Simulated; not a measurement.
Given:

HfC:
Space group Pm-3m (No. 221); a = b = c = 2.8688 Å, α = β = γ = 90.00°

```json
[
 {"atom": "Hf", "site": "1a", "symmetry": "m-3m", "x": "0.0000", "y": "0.0000", "z": "0.0000"},
 {"atom": "C", "site": "1b", "symmetry": "m-3m", "x": "0.5000", "y": "0.5000", "z": "0.5000"}
]
```

This is the PBEsol-relaxed structure.

Task: All from DFT-PBEsol with PAW potentials, unless another level is named. Estimate the electronic character.

Result: metallic (no gap).

Task: Next, the density of states at the Fermi level?

Result: 1.0 states/eV per atom (mean over ±0.08 eV).

Task: Predict the formation energy from the elements (no fitted shifts).

Result: 0.35 eV/atom.

A made-up cell: these elements were put on the sites of a structure type; neither database checked (COD, Materials Project) lists it. It is not the phase usual at ambient conditions (space group No. 225). The PBEsol relaxation kept the symmetry of its start. At this level the phase is mechanically unstable. No spin polarisation was allowed. The references are the lowest solids computed at this level, not always the standard phases. Scalar-relativistic: spin–orbit coupling is off unless named, which matters more the heavier the elements.

Potentials: the earlier of the program's two PAW sets. The files were generated under PBE; for other functionals the program regenerates the frozen cores, and for LDA and PBEsol the local potential too.
